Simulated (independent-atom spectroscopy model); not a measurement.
## X-ray reflectivity of ZnSe / C / WO₃ / Si

Calculated: specular X-ray reflectivity by Parratt recursion with Névot-Croce roughness and Henke factors; no beam divergence or background; θ is the grazing angle of incidence, not 2θ. Photon energy 8047.8 eV; layers from the top.

| layer | density (g/cm³) | thickness (nm) | roughness of its top (nm) |
| --- | --- | --- | --- |
| ZnSe | 4.86 | 2.66 | 0.61 |
| C | 1.92 | 17.6 | 0.57 |
| WO₃ | 6.6 | 35.2 | 0.42 |
| Si | 2.33 | substrate | 0.94 |

(θ (°), log₁₀ R): (0.070, -0.01), (0.090, -0.01), (0.110, -0.01), (0.130, -0.01), (0.150, -0.02), (0.170, -0.02), (0.190, -0.03), (0.210, -0.04), (0.230, -0.06), (0.250, -0.15), (0.270, -0.12), (0.290, -0.09), (0.310, -0.12), (0.330, -0.25), (0.350, -1.00), (0.370, -1.37), (0.390, -1.33), (0.410, -1.38), (0.430, -1.48), (0.450, -1.06), (0.470, -1.11), (0.490, -1.54), (0.510, -1.64), (0.530, -1.62), (0.550, -2.21), (0.570, -3.30), (0.590, -2.30), (0.610, -2.48), (0.630, -2.22), (0.650, -1.81), (0.670, -1.79), (0.690, -2.06), (0.710, -2.27), (0.730, -2.20), (0.750, -2.38), (0.770, -3.22), (0.790, -3.44), (0.810, -2.86), (0.830, -2.95), (0.850, -2.80), (0.870, -2.45), (0.890, -2.38), (0.910, -2.57), (0.930, -2.84), (0.950, -2.87), (0.970, -2.96), (0.990, -3.51), (1.010, -4.88), (1.030, -3.55), (1.050, -3.40)

The reflectivity stays below one half from 0.35° on. Away from its ends the grid shows 9 minima deeper than 0.02 in log₁₀ R, and log₁₀ R is -3.4 at 1.05°. Above the critical angle this step would barely resolve the fastest fringes.
